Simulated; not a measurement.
A run. Input:

Input:
```yaml
crystal:
  lattice:
    - [1.5874092119, 0.9164911358, 6.6759]
    - [-1.5874092119, 0.9164911358, 6.6759]
    - [0.0, -1.8329822717, 6.6759]
  atoms:
    - { symbol: Sc, position: [0.5, 0.5, 0.5] }
    - { symbol: Pt, position: [0.0, 0.0, 0.0] }
    - { symbol: N, position: [0.887759, 0.887759, 0.887759] }
    - { symbol: N, position: [0.112241, 0.112241, 0.112241] }
kpoints:
  mp_grid: { grid: [9, 9, 9] }
basis: { xc_grid: 2 }
hamiltonian:
  xc: pbe
  pseudopotentials: { kind: paw }
scf:
  occupations: { method: gaussian, width: 0.05 }
relax:
  f_tol: 0.02
  max_steps: 150
  cell: {}
output: { eigenvalues: true }
```

Output (shortened):

```
basis.fft_grid_basis auto: the FFT boxes are laid along the combinations [[1, 0, -1], [0, 1, -1], [0, 0, 1]] of the cell's own vectors, 3.175, 3.175 and 6.923 …
Pseudopotential: Sc, paw, valence charge 11
Pseudopotential: Pt, paw, valence charge 18
Pseudopotential: N, paw, valence charge 5
Functional definition: PBE
Crystal: 4 atoms, lattice volume = 58.274 Å³
Basis set: ecut = 420 eV, 1139 PW (Γ), FFT grids on a1−a3, a2−a3, a3, exchange–correlation on 48×48×96 points (8 copies of the dense FFT grid, shifted against one another)
Bands: 24, of which v1, the nominal top of the filled ones, is band 20 counted from 1 (19 counted from 0)
Symmetry: 12 space group operations
Space group: R-3m (ITA 166), of the structure as read, at distance tolerance 3.9e-5 Å
k-points: 85 of 729
SCF 1 converged in 6 iterations: F = -15426.088084 eV  dr2 = 6.38e-8
relax step   1: F+E_penalty+E_count = -15426.08808365 eV  Δ(F+E_penalty+E_count) = +0.000e0 eV  max|allowed force component| = 3.358e0 eV/Å  Δτ_max = 0.0000 Å  P = -11.128 GPa  Ω = 58.274 Å³  (6 SCF iters, dr2 threshold 1.00e-7 eV, accepted)
Crystal: 4 atoms, lattice volume = 54.938 Å³
Basis set: ecut = 420 eV, 1047 PW (Γ), FFT grids on a1−a3, a2−a3, a3, exchange–correlation on 48×48×96 points (8 copies of the dense FFT grid, shifted against one another)
SCF 2 converged in 8 iterations: F = -15427.348794 eV  dr2 = 5.79e-8
relax step   2: F+E_penalty+E_count = -15427.34879390 eV  Δ(F+E_penalty+E_count) = -1.261e0 eV  max|allowed force component| = 2.224e0 eV/Å  Δτ_max = 0.1163 Å  P = -6.582 GPa  Ω = 54.938 Å³  energy of the carried Pulay correction = +7.050e-3 eV  (8 SCF iters, …
Crystal: 4 atoms, lattice volume = 52.644 Å³
Basis set: ecut = 420 eV, 1011 PW (Γ), FFT grids on a1−a3, a2−a3, a3, exchange–correlation on 48×48×96 points (8 copies of the dense FFT grid, shifted against one another)
SCF 3 converged in 7 iterations: F = -15427.569714 eV  dr2 = 1.04e-7
relax step   3: F+E_penalty+E_count = -15427.56971443 eV  Δ(F+E_penalty+E_count) = -2.209e-1 eV  max|allowed force component| = 2.184e0 eV/Å  Δτ_max = 0.1119 Å  P = +10.089 GPa  Ω = 52.644 Å³  energy of the carried Pulay correction = +1.214e-2 eV  (7 SCF …
Crystal: 4 atoms, lattice volume = 55.867 Å³
Basis set: ecut = 420 eV, 1113 PW (Γ), FFT grids on a1−a3, a2−a3, a3, exchange–correlation on 48×48×96 points (8 copies of the dense FFT grid, shifted against one another)
SCF 4 converged in 7 iterations: F = -15427.714184 eV  dr2 = 1.50e-7
relax step   4: F+E_penalty+E_count = -15427.71418389 eV  Δ(F+E_penalty+E_count) = -1.445e-1 eV  max|allowed force component| = 4.603e-1 eV/Å  Δτ_max = 0.0824 Å  P = -3.295 GPa  Ω = 55.867 Å³  energy of the carried Pulay correction = +5.044e-3 eV  (7 SCF …
Crystal: 4 atoms, lattice volume = 55.122 Å³
Basis set: ecut = 420 eV, 1095 PW (Γ), FFT grids on a1−a3, a2−a3, a3, exchange–correlation on 48×48×96 points (8 copies of the dense FFT grid, shifted against one another)
SCF 5 converged in 6 iterations: F = -15427.732209 eV  dr2 = 9.16e-8
relax step   5: F+E_penalty+E_count = -15427.73220863 eV  Δ(F+E_penalty+E_count) = -1.802e-2 eV  max|allowed force component| = 2.441e-2 eV/Å  Δτ_max = 0.0072 Å  P = -0.025 GPa  Ω = 55.122 Å³  energy of the carried Pulay correction = +6.650e-3 eV  (6 SCF …
Crystal: 4 atoms, lattice volume = 55.142 Å³
SCF 6 converged in 6 iterations: F = -15427.732243 eV  dr2 = 2.79e-10
relax step   6: F+E_penalty+E_count = -15427.73224306 eV  Δ(F+E_penalty+E_count) = -3.443e-5 eV  max|allowed force component| = 3.478e-3 eV/Å  Δτ_max = 0.0024 Å  P = -0.003 GPa  Ω = 55.142 Å³  energy of the carried Pulay correction = +6.606e-3 eV  (6 SCF …
Crystal: 4 atoms, lattice volume = 55.142 Å³
Basis set: ecut = 420 eV, 1095 PW (Γ), FFT grids on a1−a3, a2−a3, a3, exchange–correlation on 48×48×90 points (8 copies of the dense FFT grid, shifted against one another)
SCF 7 converged in 6 iterations: F = -15427.730940 eV  dr2 = 2.30e-11
relax step   7: F+E_penalty+E_count = -15427.73094040 eV  Δ(F+E_penalty+E_count) = +1.303e-3 eV  max|allowed force component| = 3.463e-3 eV/Å  Δτ_max = 0.0000 Å  P = -0.032 GPa  Ω = 55.142 Å³  stress off target by 2.44e-1 GPa  SCF on the basis re-selected at …
Crystal: 4 atoms, lattice volume = 55.188 Å³
SCF 8 converged in 6 iterations: F = -15427.730970 eV  dr2 = 1.11e-9
relax step   8: F+E_penalty+E_count = -15427.73096960 eV  Δ(F+E_penalty+E_count) = -2.919e-5 eV  max|allowed force component| = 9.899e-4 eV/Å  Δτ_max = 0.0026 Å  P = +0.013 GPa  Ω = 55.188 Å³  energy of the carried Pulay correction = -8.100e-5 eV  (6 SCF …
Crystal: 4 atoms, lattice volume = 55.188 Å³
SCF 9 converged in 9 iterations: F = -15427.731028 eV  dr2 = 1.49e-15
relax step   9: F+E_penalty+E_count = -15427.73102758 eV  Δ(F+E_penalty+E_count) = -5.798e-5 eV  max|allowed force component| = 1.003e-3 eV/Å  Δτ_max = 0.0000 Å  P = +0.015 GPa  Ω = 55.188 Å³  stress off target by 2.37e-2 GPa  SCF on the basis re-selected at …
SCF converged after 9 iterations
Stability not checked: this state was not tested for a lower state beside it, because too few of the mixer's solves of this state at the end of the SCF gave a …
Free energy (F): -15427.731028 eV
Harris-Foulkes:  -15427.731028 eV  (|F-HF|=3.64e-12)
Internal energy: -15427.725947 eV  (E = F + TS)
E sigma→0 (E₀):  -15427.728487 eV
Entropy (-TS):   -0.005081 eV (-1.270 meV/atom)
Fermi energy:    11.776721 eV
--- Per-component energies (eV) ---
  E_band       = -430.431415
  E_kinetic    = 1155.602232
  E_local      = -3273.290028  (includes V_loc(G=0)·N_el)
  E_nonlocal   = 371.163754
  E_hartree    = 1169.505258
  E_xc         = -485.029829
  E_vxc        = -582.927359  (∫ρ·V_xc dr)
  E_paw        = -10661.935990  (= ΣΔE_a)
  E_vpaw       = -439.990902  (= ΣTr[D̂ρ^β])
  E_aug_tail   = 0.000372  (compensation charges beyond the density's cutoff)
  E_ewald      = -3703.741715
  E_smearing   = -0.005081  (= −TS)
  E_closure    =  0.000000  (closes the sum)
  Σ components = -15427.731028   (vs F -15427.731028, Δ=0.00e0)
--- Forces (eV/Å), atoms counted from 1 ---
  atom   1  Sc     0.00000000     0.00000000     0.00000000
  atom   2  Pt     0.00000000     0.00000000     0.00000000
  atom   3  N      0.00000000     0.00000000     0.00100333
  atom   4  N      0.00000000     0.00000000    -0.00100333
  max |Σ_I F_I| component: 9.25e-18 eV/Å
--- Stress (GPa, compression-positive) ---
        0.023739       0.000000       0.000000
        0.000000       0.023739       0.000000
        0.000000       0.000000      -0.003304
  P = ⅓ Tr σ = 0.0147 GPa (0.147 kbar)
--- Band table (eV; the first three rows and the last of 85) ---
  k-point 0: bands = ["-87.0807", "-41.8855", "-40.9426", "-40.9426", "-36.5032", "-15.2919", "-14.9725", "-14.9725", "-3.3763", "-1.1464", "4.9149", "6.6058", "7.4893", "7.4893", "9.0461", "9.0461", "10.4275", "10.9944", "10.9944", "11.1669", "11.1669", …
  k-point 1: bands = ["-87.0805", "-41.8849", "-40.9483", "-40.9441", "-36.4973", "-15.2797", "-15.0289", "-14.9834", "-3.2558", "-1.1855", "5.0410", "6.8514", "7.2690", "7.5036", "8.9550", "9.1872", "10.1524", "10.6847", "10.7942", "11.3638", "11.3836", …
  k-point 2: bands = ["-87.0801", "-41.8834", "-40.9628", "-40.9479", "-36.4824", "-15.2495", "-15.1676", "-15.0109", "-2.9434", "-1.2898", "5.3705", "6.8482", "7.4520", "7.5394", "8.7360", "9.5475", "9.5992", "10.2206", "10.2736", "11.7128", "11.8181", …
  k-point 84: bands = ["-87.0805", "-41.8848", "-40.9483", "-40.9441", "-36.4972", "-15.2831", "-15.0287", "-14.9834", "-2.4951", "-2.2820", "6.6045", "7.1755", "7.7196", "7.8834", "7.9712", "8.9390", "9.0513", "9.2433", "9.4044", "12.6928", "12.8982", …
--- Relaxed structure (7 steps of the walk, 7 accepted, 2 SCFs on fresh bases) ---
  F+E_penalty+E_count = -15427.73102758 eV   max|allowed force component| = 1.003e-3 eV/Å   (the final SCF, on the basis selected at the relaxed cell)
  cell:  # Å, volume = 55.1884 Å³
    - [1.6306426231476032, 0.941451957411388, 5.991554015435709]
    - [-1.6306426231476032, 0.941451957411388, 5.991554015435709]
    - [0.0, -1.8829039148676496, 5.99155401542866]
  atoms:
    - { symbol: Sc, position: [0.5, 0.5, 0.5] }
    - { symbol: Pt, position: [-8.661621034818182e-19, -8.661621034818184e-19, -8.661621034616347e-19] }
    - { symbol: N, position: [0.8951486549536875, 0.8951486549536875, 0.8951486549536876] }
    - { symbol: N, position: [0.1048513450463124, 0.1048513450463124, 0.10485134504631241] }
```

Cost: very roughly 40 core-seconds on shared cores.

The start of the workflow was typed in or built on a structure type; neither database checked (COD, Materials Project) lists it. Whether it is the stable phase at ambient conditions was not checked. The PBE relaxation kept the symmetry of its start; whether a distortion lowers the energy is not shown. The run is not spin-polarised. Spin–orbit coupling is left out wherever it is not named.

Potentials: the later of the program's two PAW sets.

The program is a plane-wave DFT code.
